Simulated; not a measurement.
CaCl2 (rutile), relaxed with r²SCAN (plane waves, PAW): a = 6.4037 Å, b = 6.4037 Å, c = 4.1659 Å, α = 90.00°, β = 90.00°, γ = 90.00°.

| Item | Value |
|---|---|
| gap (eV) | 5.92 |
| ΔH_f (eV/atom) | -2.67 |
| B₀ by P(V) fit (GPa) | 35.3 |
| electron conductivity mass (mₑ) | 0.90 |

**Question.** The same phase is relaxed and computed with PBE in the same code. What are the cell and these values now?

**Answer.** a = 6.4572 Å, b = 6.4572 Å, c = 4.1954 Å, α = 90.00°, β = 90.00°, γ = 90.00°.

gap (eV): 5.33
ΔH_f (eV/atom): -2.41
B₀ by P(V) fit (GPa): 31.2
electron conductivity mass (mₑ): 0.96

Standing as an ambient phase not checked: CaCl2, rutile. All cells were relaxed under the symmetry of their starts (and spin orders); stability against distortions was not tested throughout.

Potentials: the later of the program's two PAW sets.

The program is a plane-wave DFT code.

Formation energies count from the lowest solids of the elements computed at the same level, not from gases.
